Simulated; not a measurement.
An input:

Input:
```yaml
crystal:
  lattice:
    - [2.1849287733, 1.2614692154, 7.1584303667]
    - [-2.1849287733, 1.2614692154, 7.1584303667]
    - [0.0, -2.5229384308, 7.1584303667]
  atoms:
    - { symbol: Mg, position: [0.0061939598, 0.0061939598, 0.0061939598] }
    - { symbol: Mg, position: [0.4934749547, 0.4934749547, 0.4934749547] }
    - { symbol: Te, position: [0.8765878781, 0.8765878781, 0.8765878781] }
    - { symbol: Se, position: [0.3737602073, 0.3737602073, 0.3737602073] }
kpoints:
  mp_grid: { grid: [8, 8, 8] }
  band_path:
    path:
      - [[0.0, 0.0, 0.0], [0.5, 0.5, 0.5], [0.8126306593, 0.1873693407, 0.5]]  # Γ-T-H_2
      - [[0.5, -0.1873693407, 0.1873693407], [0.5, 0.0, 0.0], [0.0, 0.0, 0.0], [0.3436846704, -0.3436846704, 0.0]]  # H_0-L-Γ-S_0
      - [[0.6563153296, 0.0, 0.3436846704], [0.5, 0.0, 0.5], [0.0, 0.0, 0.0]]  # S_2-F-Γ
      - [VBM, CBM]
    npoints: 16
basis: { xc_grid: 2 }
hamiltonian:
  xc: pbesol
  pseudopotentials: { kind: paw }
scf:
  n_extra_bands: 8
  convergence: { dr2_threshold: 0.0000000001 }
  occupations: { method: fixed }
checkpoint: { write: static.run }
output:
  forces: true
  stress: true
  eigenvalues: true
  cutoff_correction: 700 eV
  dos:
    e_range: [-15.0, 12.0]
    de: 0.05
    nscf_kmesh: { grid: [11, 11, 11] }
    projected: { site_lists: { cell: [Mg, Se, Te] } }
```

How many symmetry operations and irreducible k-points will the run report?

6 operations, 65 of 512 k-points.

With a cutoff of 420 eV, how many plane waves at Γ?

2327.

It took around 60 core-seconds (rough) on shared server cores.

Space group R3m. The first step of the workflow began from a Materials Project structure, measured or hypothetical; the Crystallography Open Database copy checked does not list it. Whether it is the stable phase at ambient conditions was not checked. The cell was relaxed with PBEsol under the symmetry of its start; its stability against distortions is not shown here. Scalar-relativistic: spin–orbit coupling is off unless named, which matters more the heavier the elements.

Potentials: the later of the program's two PAW sets.

The program is a plane-wave DFT code.
